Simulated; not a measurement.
MgF₂ (rutile), relaxed and computed with several functionals (plane waves, PAW). Much of their spread follows the volume that each gives.

| functional | V (Å³/atom) | B₀ by P(V) fit (GPa) |
|---|---|---|
| PBE | 11.38 | 90.3 |
| LDA | 10.42 | ? |
| PBEsol | 10.98 | 97.2 |
| HSE06 | 10.96 | 99.6 |

**Question.** Fit a straight line to ln B₀ against ln V and predict the withheld value.

**Answer.** Least squares on the 3 shown rows: ln B₀ = -2.36 × ln V + (10.242), with a scatter of 1 %. For LDA this gives 111. The run itself gave 112, within the scatter.

All cells were relaxed under the symmetry of their starts (and spin orders); stability against distortions was not tested throughout.

Potentials: the later of the program's two PAW sets.

The program is a plane-wave DFT code.
